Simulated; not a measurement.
**Question.** Each is relaxed and computed with r²SCAN in a plane-wave PAW code. Which is the only metal?
A) Bi2Te3, R-3m (Bi on 6c, Te on 6c, Te on 3a)
B) BaTiO3, cubic perovskite
C) VBiO4, I4_1/a (Bi on 4a, V on 4b, O on 16f)
D) Ba2BiSb2, Immm (Bi on 2a, Ba on 4j, Sb on 4h)

**Answer.** D, Ba2BiSb2, Immm (Bi on 2a, Ba on 4j, Sb on 4h). Ba2BiSb2: metal; BaTiO3: gap 2.17 eV (indirect); VBiO4: gap 2.42 eV (indirect); Bi2Te3: gap 0.87 eV (direct). Not the usual ambient phase: BaTiO3, cubic perovskite; VBiO4, I4_1/a (tetragonal scheelite; the ambient phase is a monoclinic distortion of it). Standing as an ambient phase not checked: Ba2BiSb2, Immm (Bi on 2a, Ba on 4j, Sb on 4h). Began spin-polarised and lost the moments: VBiO4, I4_1/a (Bi on 4a, V on 4b, O on 16f). Weakly bound layers, chains or molecules computed without a dispersion correction, so cells and soft constants are ill determined: Bi2Te3, R-3m (Bi on 6c, Te on 6c, Te on 3a). All cells were relaxed under the symmetry of their starts (and spin orders); stability against distortions was not tested throughout. Rows with no word on spin ran without spin polarisation. Scalar-relativistic: spin–orbit coupling is off unless named, which matters more the heavier the elements.

Potentials: the later of the program's two PAW sets.
